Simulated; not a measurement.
An input:

Input:
```yaml
crystal:
  lattice:
    - [1.9578916026, -3.4021053729, 0.0]
    - [1.9578916026, 3.4021053729, 0.0]
    - [0.0, 0.0, 6.5105168446]
  atoms:
    - { symbol: Ca, position: [0.8341220884, 0.1658779116, 0.75] }
    - { symbol: Ca, position: [0.1658779116, 0.8341220884, 0.25] }
kpoints:
  mp_grid: { grid: [12, 12, 7] }
hamiltonian:
  xc: r2scan
  pseudopotentials: { kind: paw }
scf:
  occupations: { method: gaussian, width: 0.1 }
relax:
  f_tol: 0.01
  max_steps: 60
  cell: { stress_tol: 0.004 }
output: { eigenvalues: true }
```

Q: How many symmetry operations and irreducible k-points will the run report?

A: 8 operations, 172 of 1008 k-points.

Q: With a cutoff of 500 eV, how many plane waves at Γ?

A: 2197.

It took roughly 2.3 core-minutes on shared server cores.

The input cell is hcp (Mg type) with a slight orthorhombic distortion, so it has fewer symmetry operations and more irreducible k-points than ideal hcp (P6_3/mmc). Relaxation brings it back close to the ideal hexagonal shape. The workflow started from a Materials Project entry (that database holds measured and hypothetical structures alike); the Crystallography Open Database files this formula in space group No. 194, but the cells were not matched. It is not the phase usual at ambient conditions (space group No. 225). The cell was relaxed with r²SCAN under the symmetry of its start; whether a distortion lowers the energy is not shown.

Potentials: the later of the program's two PAW sets.

The program is a plane-wave DFT code.
